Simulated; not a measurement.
AlB2 (space group P6/mmm)

```yaml
crystal:
  lattice:
    - [3.00770, 0.00000, 0.00000]
    - [-1.50385, 2.60475, 0.00000]
    - [0.00000, 0.00000, 3.28931]
  atoms:
    - { symbol: Al, position: [0.00000, 0.00000, 0.00000] }
    - { symbol: B, position: [0.66667, 0.33333, 0.50000] }
    - { symbol: B, position: [0.33333, 0.66667, 0.50000] }
```

Two coordinates are scanned: the volume, and the ratio of the stretch along z (the conventional c axis) to the stretch across it. Atoms keep their fractional coordinates.

Level of theory: PBE (plane waves to 420 eV, PAW, scalar-relativistic). k mesh 18×18×14 (Γ-centred), Fermi-Dirac smearing 0.05 eV. Compression counts positive. With partly filled bands, the response to shear is sensitive to the k mesh, so small differences along c/a are uncertain. AlB2 was relaxed with its symmetry unable to fall. The PAW data are the program's earlier set. The last digit holds for this mesh only.

Changes of σxx (GPa) from the point V/V₀ = 1.000, (c/a)/(c/a)₀ = 1.000 when one coordinate moves alone (two changes are said to add if the coupling is within 5 % of the smaller one, nearly so within 20 %):

```
point                               change
----------------------------------  ------
V/V₀ = 1.000, (c/a)/(c/a)₀ = 0.920  -18.61
V/V₀ = 1.000, (c/a)/(c/a)₀ = 0.947  -12.03
V/V₀ = 1.000, (c/a)/(c/a)₀ = 0.973   -5.78
V/V₀ = 0.920, (c/a)/(c/a)₀ = 1.000   21.39
V/V₀ = 0.947, (c/a)/(c/a)₀ = 1.000   13.37
V/V₀ = 0.973, (c/a)/(c/a)₀ = 1.000    6.28
V/V₀ = 1.027, (c/a)/(c/a)₀ = 1.000   -5.50
V/V₀ = 1.053, (c/a)/(c/a)₀ = 1.000  -10.35
V/V₀ = 1.080, (c/a)/(c/a)₀ = 1.000  -14.64
V/V₀ = 1.000, (c/a)/(c/a)₀ = 1.027    5.64
V/V₀ = 1.000, (c/a)/(c/a)₀ = 1.053   11.27
V/V₀ = 1.000, (c/a)/(c/a)₀ = 1.080   16.76
```

Q: What is the change at V/V₀ = 0.973, (c/a)/(c/a)₀ = 1.027, where both move, and how far is it from the sum?

A: The sum of the single changes is 6.28 + (5.64) = 11.92; the calculation gives 12.19, so they add (within 5 % of the smaller single change).

Q: What is the change at V/V₀ = 0.973, (c/a)/(c/a)₀ = 0.920, where both move, and how far is it from the sum?

A: The sum of the single changes is 6.28 + (-18.61) = -12.33; the calculation gives -13.31, so the coupling contributes -0.98 (under 20 % of the smaller single change, nearly additive).

Q: Do the two effects add at V/V₀ = 0.947, (c/a)/(c/a)₀ = 1.080? Give the computed change.

A: The sum of the single changes is 13.37 + (16.76) = 30.13; the calculation gives 32.06, so the coupling contributes 1.93 (under 20 % of the smaller single change, nearly additive).

(A scan under strain: stresses follow from slopes of the energy per volume, elastic moduli from its curvatures.)
